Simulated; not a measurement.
Input file for the program:

Input:
```yaml
crystal:
  lattice:
    - [0.0, 3.50706563, 3.50706563]
    - [3.50706563, 0.0, 3.50706563]
    - [3.50706563, 3.50706563, 0.0]
  atoms:
    - { symbol: Sc, position: [0.0, 0.0, 0.0] }
    - { symbol: In, position: [0.25, 0.25, 0.25] }
    - { symbol: Cu, position: [0.6251486266, 0.6251486266, 0.6251486266] }
    - { symbol: Cu, position: [0.6251486266, 0.6251486266, 0.1245541203] }
    - { symbol: Cu, position: [0.6251486266, 0.1245541203, 0.6251486266] }
    - { symbol: Cu, position: [0.1245541203, 0.6251486266, 0.6251486266] }
kpoints:
  mp_grid: { grid: [10, 10, 10] }
  band_path:
    path:
      - [[0.0, 0.0, 0.0], [0.5, 0.0, 0.5], [0.625, 0.25, 0.625]]  # Γ-X-U
      - [[0.375, 0.375, 0.75], [0.0, 0.0, 0.0], [0.5, 0.5, 0.5], [0.5, 0.25, 0.75], [0.5, 0.0, 0.5]]  # K-Γ-L-W-X
    npoints: 18
hamiltonian:
  xc: r2scan
  pseudopotentials: { kind: paw }
scf:
  n_extra_bands: 12
  convergence: { dr2_threshold: 0.0000000001 }
  occupations: { method: gaussian, width: 0.1 }
checkpoint: { write: metal.run }
output:
  forces: true
  stress: true
  eigenvalues: true
  cutoff_correction: 700 eV
  dos:
    e_range: [-15.0, 12.0]
    de: 0.05
    nscf_kmesh: { grid: [15, 15, 15] }
    projected: { site_lists: { cell: [Cu, In, Sc] } }
```

Output (shortened):

```
Pseudopotential: Sc, paw, valence charge 11
Pseudopotential: In, paw, valence charge 13
Pseudopotential: Cu, paw, valence charge 19
Functional definition: r2SCAN
Crystal: 6 atoms, lattice volume = 86.270 Å³
Basis set: ecut = 500 eV, 2133 PW (Γ), exchange–correlation on 160×160×160 points (64 copies of the dense FFT grid, shifted against one another)
Bands: 62, of which v1, the nominal top of the filled ones, is band 50 counted from 1 (49 counted from 0)
Symmetry: 24 space group operations
Space group: F-43m (ITA 216), of the structure as read, at distance tolerance 4.4e-5 Å
k-points: 47 of 1000 (time reversal used)
SCF iter   1: F=—  HF=-34279.337567 eV  |F-HF|=—  |Δ(HF+E_count)|=         —  Δρ=4.05e-2  dr2=1.22e0  dr2_τ=1.45e-2  ethr=1.77e-3  ⟨swp⟩=5.3  Hψ=9352  notcnv=0  defer=51
preconditioner: auto → Resta (q_TF=auto, 2.796 Å⁻¹)
SCF iter   2: F=—  HF=-34279.303847 eV  |F-HF|=—  |Δ(HF+E_count)|=   3.37e-2  Δρ=2.79e-2  dr2=3.58e-1  dr2_τ=1.20e-2  ethr=1.22e-3  ⟨swp⟩=2.0  Hψ=4727  notcnv=0  defer=295
SCF iter   3: F=—  HF=-34279.196109 eV  |F-HF|=—  |Δ(HF+E_count)|=   1.08e-1  Δρ=8.82e-3  dr2=7.45e-2  dr2_τ=2.94e-4  ethr=3.58e-4  ⟨swp⟩=2.0  Hψ=3993  notcnv=0  defer=295
SCF iter   4: F=—  HF=-34279.184275 eV  |F-HF|=—  |Δ(HF+E_count)|=   1.18e-2  Δρ=1.41e-3  dr2=9.91e-4  dr2_τ=1.71e-4  ethr=7.45e-5  ⟨swp⟩=1.0  Hψ=3384  notcnv=0  defer=295
SCF iter   5: F=—  HF=-34279.185315 eV  |F-HF|=—  |Δ(HF+E_count)|=   1.04e-3  Δρ=5.94e-4  dr2=6.73e-4  dr2_τ=9.05e-6  ethr=9.91e-7  ⟨swp⟩=2.0  Hψ=4221  notcnv=0  defer=295
SCF iter   6: F=—  HF=-34279.185376 eV  |F-HF|=—  |Δ(HF+E_count)|=   6.07e-5  Δρ=4.56e-4  dr2=1.41e-4  dr2_τ=1.12e-5  ethr=6.73e-7  ⟨swp⟩=2.0  Hψ=4173  notcnv=0  defer=295
SCF iter   7: F=—  HF=-34279.185385 eV  |F-HF|=—  |Δ(HF+E_count)|=   8.95e-6  Δρ=1.02e-4  dr2=6.55e-6  dr2_τ=3.98e-7  ethr=1.41e-7  ⟨swp⟩=2.5  Hψ=3976  notcnv=0  defer=295
SCF iter   8: F=—  HF=-34279.185317 eV  |F-HF|=—  |Δ(HF+E_count)|=   6.81e-5  Δρ=3.57e-5  dr2=1.50e-6  dr2_τ=1.73e-8  ethr=6.55e-9  ⟨swp⟩=2.0  Hψ=4221  notcnv=0  defer=295
SCF iter  12: F=-34279.185317 eV  HF=-34279.185317 eV  |F-HF|=0.00e0  |Δ(HF+E_count)|=  2.11e-10  Δρ=1.83e-7  dr2=2.79e-11  dr2_τ=7.39e-13  ethr=1.00e-12  ⟨swp⟩=8.0  Hψ=13668  notcnv=0
SCF 1 converged in 12 iterations: F = -34279.185317 eV  dr2 = 2.79e-11
NSCF: frozen V_eff on 110 k-points
NSCF: frozen V_eff on 120 k-points
SCF converged after 12 iterations
Free energy (F): -34279.185317 eV
Harris-Foulkes:  -34279.185317 eV  (|F-HF|=0.00e0)
Internal energy: -34279.183596 eV  (E = F + TS)
E sigma→0 (E₀):  -34279.184456 eV
Entropy (-TS):   -0.001720 eV (-0.287 meV/atom)
Estimated correction to a cutoff of 700 eV: -0.007579 eV
Fermi energy:    15.368350 eV
--- Per-component energies (eV) ---
  E_band       = -1746.762596
  E_kinetic    = 1706.323871
  E_local      = -20419.049826  (includes V_loc(G=0)·N_el)
  E_nonlocal   = 2021.552403
  E_hartree    = 9015.980982
  E_xc         = -639.530135
  E_vxc        = -752.918910  (∫ρ·V_xc dr)
  E_paw        = -11855.074715  (= ΣΔE_a)
  E_vpaw       = -2388.254610  (= ΣTr[D̂ρ^β])
  E_aug_tail   = 0.000634  (compensation charges beyond the density's cutoff)
  E_vtau       = 53.622352  (kinetic-family band-sum trace: ∫τ·v_τ [+ j·A + Jᵃ·Aᵃ] dr)
  E_ewald      = -14108.909432
  E_core_change = -0.477378  (= ΣΔE_core)
  E_smearing   = -0.001720  (= −TS)
  E_closure    = 0.000000  (closes the sum)
  Σ components = -34279.185317   (vs F -34279.185317, Δ=0.00e0)
  [band-id]    e_kinetic+e_local+e_nonlocal+2·e_hartree+e_vxc+e_vpaw+e_augmentation_tail+e_vtau = -1746.762121   (vs E_band -1746.762596, Δ=4.75e-4)
--- Forces (eV/Å), atoms counted from 1 ---
  atom   1  Sc     0.00000000     0.00000000     0.00000000
  atom   2  In     0.00000000     0.00000000     0.00000000
  atom   3  Cu    -0.00018089    -0.00018089    -0.00018089
  atom   4  Cu     0.00018089     0.00018089    -0.00018089
  atom   5  Cu     0.00018089    -0.00018089     0.00018089
  atom   6  Cu    -0.00018089     0.00018089     0.00018089
  max |Σ_I F_I| component: 5.52e-17 eV/Å
--- Stress (GPa, compression-positive) ---
        0.004219       0.000000       0.000000
        0.000000       0.004219       0.000000
        0.000000       0.000000       0.004219
  P = ⅓ Tr σ = 0.0042 GPa (0.042 kbar)
--- Band table (eV; the first three rows and the last of 47) ---
  k-point 0: bands = ["-101.4182", "-101.4039", "-101.4039", "-101.4039", "-57.2728", "-57.2663", "-57.2663", "-57.2663", "-57.2598", "-57.2598", "-57.2155", "-57.2155", "-57.2155", "-57.1472", "-57.1472", "-57.1472", "-36.7604", "-14.4098", "-14.4098", …
  k-point 1: bands = ["-101.4179", "-101.4042", "-101.4039", "-101.4039", "-57.2709", "-57.2655", "-57.2655", "-57.2655", "-57.2593", "-57.2593", "-57.2165", "-57.2165", "-57.2155", "-57.1499", "-57.1476", "-57.1476", "-36.7604", "-14.4104", "-14.4099", …
  k-point 2: bands = ["-101.4172", "-101.4049", "-101.4039", "-101.4039", "-57.2686", "-57.2640", "-57.2640", "-57.2603", "-57.2571", "-57.2571", "-57.2193", "-57.2193", "-57.2155", "-57.1575", "-57.1484", "-57.1484", "-36.7604", "-14.4118", "-14.4100", …
  k-point 46: bands = ["-101.4112", "-101.4109", "-101.4039", "-101.4039", "-57.2591", "-57.2589", "-57.2520", "-57.2518", "-57.2386", "-57.2380", "-57.2295", "-57.2293", "-57.2070", "-57.2057", "-57.1550", "-57.1550", "-36.7601", "-14.4138", "-14.4126", …
```

Cost: roughly 2.4 core-minutes on shared cores.

The first step of the workflow began from a Materials Project structure, measured or hypothetical; the Crystallography Open Database copy checked does not list it. With Sc and In taken as one species the cell has the higher symmetry Fd-3m, so it may be an ordered model of a mixed-site phase. Its standing as an ambient phase is unchecked. The cell was relaxed with r²SCAN under the symmetry of its start; its stability against distortions is not shown here. The run is not spin-polarised. Spin–orbit coupling is left out wherever it is not named.

Potentials: the later of the program's two PAW sets.

The program is a plane-wave DFT code.
